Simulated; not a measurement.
# TiB$_{2}$, first-principles data

TiB₂:
```xyz
3
Lattice="0.0000 2.5480 2.5480 2.5480 0.0000 2.5480 2.5480 2.5480 0.0000" Properties=species:S:1:pos:R:3 pbc="T T T"
Ti     0.0000     0.0000     0.0000
B      1.2740     1.2740     1.2740
B      3.8220     3.8220     3.8220
```

Space group Fm-3m (No. 225), fluorite; conventional cell a = b = c = 5.096 Å, α = β = γ = 90.00°.

Method: the unnamed program at the PBE level (PAW). Structure relaxed to zero pressure with the same functional. Other levels are named where they apply.

**Cell and energy**

- Volume per atom = 11.03 Å³
- Density = 3.49 g/cm³
- Formation energy from the elements (no fitted shifts) = 0.66 eV/atom

**Electronic structure**

* **Electronic character**: metallic (no gap)
* **Density of states at the Fermi level**: 0.42 states/eV per atom (mean over ±0.08 eV)

**Mechanics**

- Bulk modulus (Birch–Murnaghan fit) = 150 GPa
- Pressure derivative B′ = 3.8
- Elastic constants (relaxed ions, GPa) = C11 = 127, C12 = 162, C44 = -823
- Mechanical stability = unstable (C has a negative eigenvalue)

**Phonons**

- Highest zone-centre frequency = 547 cm⁻¹
- Zone-centre stability = no imaginary mode at Γ
- Dynamical stability on the path = unstable, down to 386i cm⁻¹

**Charges**

* **Bader charges**: Ti +1.31, B -0.65 e

A made-up cell: these elements were put on the sites of a structure type; neither database checked (COD, Materials Project) lists it. It is not the phase usual at ambient conditions (space group No. 191). The PBE relaxation kept the symmetry of its start. The run is not spin-polarised. As this level gives no gap, shear constants depend on the k-mesh and smearing (Fermi–Dirac, 0.1 eV here). As this level gives no gap, phonon frequencies hold no LO–TO term and depend on the k-mesh and smearing (Fermi–Dirac, 0.1 eV here). The references are the lowest solids computed at this level, not always the standard phases.

Potentials: the later of the program's two PAW sets.
